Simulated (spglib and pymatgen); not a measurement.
Space group P4₂/mnm (No. 136); a = 4.644 Å, b = 4.644 Å, c = 3.199 Å, α = 90.00°, β = 90.00°, γ = 90.00°

| atom | site | symmetry | x | y | z |
|---|---|---|---|---|---|
| Co | 2a | m.mm | 0.0000 | 0.0000 | 0.0000 |
| F | 4f | m.2m | 0.3043 | 0.3043 | 0.0000 |

Question: Generate every atomic position in the conventional cell.

Answer: 6 atoms, in fractional coordinates:

| atom | x | y | z |
|---|---|---|---|
| Co | 0.0000 | 0.0000 | 0.0000 |
| Co | 0.5000 | 0.5000 | 0.5000 |
| F | 0.1957 | 0.8043 | 0.5000 |
| F | 0.3043 | 0.3043 | 0.0000 |
| F | 0.6957 | 0.6957 | 0.0000 |
| F | 0.8043 | 0.1957 | 0.5000 |

Coordinates from mp-555908 of the Materials Project (computed, not measured). (spglib and pymatgen; tolerance 0.01 Å.)
